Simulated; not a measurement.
hypothetical ZrSi (rock salt)

```
CELL_PARAMETERS angstrom
      0.00000     2.67060     2.67060
      2.67060     0.00000     2.67060
      2.67060     2.67060     0.00000
ATOMIC_POSITIONS crystal
  Si 0.00000 0.00000 0.00000
  Zr 0.50000 0.50000 0.50000
```

The slice is a {100} plane (indices of the conventional cell) through the point (0.500, 0.500, 0.500) (fractional), spanned by u = [100] and v = [0 1 -1] in vectors of this cell: u (3.78 Å) and v (3.78 Å, at 90° to u). It covers one period; positions are fractions (u, v).

Computed with PBEsol (plane waves to 420 eV, PAW, scalar-relativistic). k mesh 15×15×15. Inside the PAW spheres the values are not all-electron values, and peaks at nuclei hang on which shells count as valence. ZrSi is run without spin polarisation. ZrSi was placed on the rocksalt prototype; in this space group it isn't among the measured cells at hand, so it is a hypothetical phase, unless it forms under other conditions. ZrSi was relaxed with its symmetry unable to fall.

Three fields on this plane, each scaled to ten steps between its own extremes (0 low, 9 high; the total valence density on a logarithmic scale, the potential cut 8 eV below its top; x marks points blanked near nuclei; v = 0 in the bottom row):

Map A
```
|xxxxxxxx0157899987510xxxxxxx|
|xxxxxxxx0257899987520xxxxxxx|
|xxxxxxx003578999875300xxxxxx|
|xxxxxxx013577888775310xxxxxx|
|xxxxxx00245666666654200xxxxx|
|xxxxx0013444333334443100xxxx|
|xxx000123210xxxxx012321000xx|
|0000123320xxxxxxxxx023321000|
|112334420xxxxxxxxxxx02443321|
|55555541xxxxxxxxxxxxx1455555|
|77777640xxxxxxxxxxxxx0467777|
|8888763xxxxxxxxxxxxxxx367888|
|9999863xxxxxxxxxxxxxxx368999|
|9999863xxxxxxxxxxxxxxx368999|
|9999863xxxxxxxxxxxxxxx368999|
|8888763xxxxxxxxxxxxxxx367888|
|77777640xxxxxxxxxxxxx0467777|
|55555541xxxxxxxxxxxxx1455555|
|112334420xxxxxxxxxxx02443321|
|0000123320xxxxxxxxx023321000|
|xxx000123210xxxxx012321000xx|
|xxxxx0013444333334443100xxxx|
|xxxxxx00245666666654200xxxxx|
|xxxxxxx013577888775310xxxxxx|
|xxxxxxx003578999875300xxxxxx|
|xxxxxxxx0257899987520xxxxxxx|
|xxxxxxxx0157899987510xxxxxxx|
|xxxxxxxx0157899987510xxxxxxx|
```

Map B
```
|xxxxxxxx7310000000137xxxxxxx|
|xxxxxxxx6321100011236xxxxxxx|
|xxxxxxx964222222222469xxxxxx|
|xxxxxxx864333333333468xxxxxx|
|xxxxxx97554444444445579xxxxx|
|xxxxx9866555666665556689xxxx|
|xxx987666667xxxxx766666789xx|
|7766656667xxxxxxxxx766656667|
|333445567xxxxxxxxxxx76554433|
|11223456xxxxxxxxxxxxx6543221|
|00123457xxxxxxxxxxxxx7543210|
|0012346xxxxxxxxxxxxxxx643210|
|0002346xxxxxxxxxxxxxxx643200|
|0002346xxxxxxxxxxxxxxx643200|
|0002346xxxxxxxxxxxxxxx643200|
|0012346xxxxxxxxxxxxxxx643210|
|00123457xxxxxxxxxxxxx7543210|
|11223456xxxxxxxxxxxxx6543221|
|333445567xxxxxxxxxxx76554433|
|7766656667xxxxxxxxx766656667|
|xxx987666667xxxxx766666789xx|
|xxxxx9866555666665556689xxxx|
|xxxxxx97554444444445579xxxxx|
|xxxxxxx864333333333468xxxxxx|
|xxxxxxx964222222222469xxxxxx|
|xxxxxxxx6321100011236xxxxxxx|
|xxxxxxxx7310000000137xxxxxxx|
|xxxxxxxx7310000000137xxxxxxx|
```

Map C
```
|xxxxxxxx1001233321001xxxxxxx|
|xxxxxxxx1002344432001xxxxxxx|
|xxxxxxx311135666531113xxxxxx|
|xxxxxxx212357787753212xxxxxx|
|xxxxxx32235789998753223xxxxx|
|xxxxx3224679999999764223xxxx|
|xxx322246899xxxxx998642223xx|
|1111124689xxxxxxxxx986421111|
|000123689xxxxxxxxxxx98632100|
|00013579xxxxxxxxxxxxx9753100|
|01235799xxxxxxxxxxxxx9975321|
|2235789xxxxxxxxxxxxxxx987532|
|3346799xxxxxxxxxxxxxxx997643|
|3346899xxxxxxxxxxxxxxx998643|
|3346799xxxxxxxxxxxxxxx997643|
|2235789xxxxxxxxxxxxxxx987532|
|01235799xxxxxxxxxxxxx9975321|
|00013579xxxxxxxxxxxxx9753100|
|000123689xxxxxxxxxxx98632100|
|1111124689xxxxxxxxx986421111|
|xxx322246899xxxxx998642223xx|
|xxxxx3224679999999764223xxxx|
|xxxxxx32235789998753223xxxxx|
|xxxxxxx212357787753212xxxxxx|
|xxxxxxx311135666531113xxxxxx|
|xxxxxxxx1002344432001xxxxxxx|
|xxxxxxxx1001233321001xxxxxxx|
|xxxxxxxx1000233320001xxxxxxx|
```

### Question
Assign the maps to these fields: electron localisation function (ELF); valence electron density; electrostatic potential energy of an electron, from the cell's mean.

### Answer
A is the electrostatic potential energy of an electron, from the cell's mean; B is the valence electron density; C is the electron localisation function (ELF).
